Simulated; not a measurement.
GaN (rock salt), relaxed with HSE06 (plane waves, PAW): a = b = c = 4.2091 Å, α = β = γ = 90.00°.

```
Item                  Result
--------------------  ------
gap (eV)                1.94
B₀ by P(V) fit (GPa)     250
```

### Question
The same phase is relaxed and computed with PBE in the same code. What are the cell and these values now?

### Answer
a = b = c = 4.268 Å, α = β = γ = 90.00°.

* **gap (eV)**: 0.41
* **B₀ by P(V) fit (GPa)**: 209

Not the usual ambient phase: GaN, rock salt. All cells were relaxed under the symmetry of their starts (and spin orders); stability against distortions was not tested throughout. Spin–orbit coupling is left out wherever it is not named.

Potentials: the later of the program's two PAW sets.

The program is a plane-wave DFT code.
